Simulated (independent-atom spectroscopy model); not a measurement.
## Ca₄IrO₆: photoelectron survey

Material: Ca₄IrO₆, density 5.159 g/cm³ (from a DFT-relaxed cell). Simulated survey. Each area is atoms × Dirac-Hartree-Slater cross section × dipole angular factor (unpolarised light) × TPP-2M mean free path, with flat transmission and tabulated elemental binding energies, so there are no chemical shifts. The TPP-2M gap parameter is set to 0, which shortens the paths if the solid is an insulator. Listed are full shells bound by more than 14 eV, with kinetic energy above 150 eV and area above 1 % of the strongest (a doublet is listed only if both partners pass the cuts on binding and kinetic energy, and then whole if its stronger partner passes 1 %); Auger lines and the 2s levels of N, O and F are left out, and shallow levels are bands in real solids.

Conditions: photon energy 1486.7 eV, 45° between source and analyser.

| binding energy (eV) | assignment | relative intensity |
| --- | --- | --- |
| 25.4 | Ca 3p | 17.8 |
| 44.3 | Ca 3s | 11.0 |
| 48.0 | Ir 5p3/2 | 8.3 |
| 60.8 | Ir 4f7/2 | 69.2 |
| 63.0 | Ir 5p1/2 | 3.5 |
| 63.8 | Ir 4f5/2 | 54.3 |
| 95.2 | Ir 5s | 3.4 |
| 296.3 | Ir 4d5/2 | 82.8 |
| 311.9 | Ir 4d3/2 | 57.1 |
| 346.2 | Ca 2p3/2 | 95.6 |
| 349.7 | Ca 2p1/2 | 49.1 |
| 438.4 | Ca 2s | 64.4 |
| 495.8 | Ir 4p3/2 | 36.4 |
| 532.0 | O 1s | 100.0 |
| 577.8 | Ir 4p1/2 | 12.9 |
| 691.1 | Ir 4s | 9.8 |

Task: How do the shares of the listed intensity compare with the atomic fractions?

Result: Ir: 50.0 % of the intensity, 9.1 % of the atoms; Ca: 35.2 % of the intensity, 36.4 % of the atoms; O: 14.8 % of the intensity, 54.5 % of the atoms. Subshell cross sections and mean free paths differ from peak to peak.
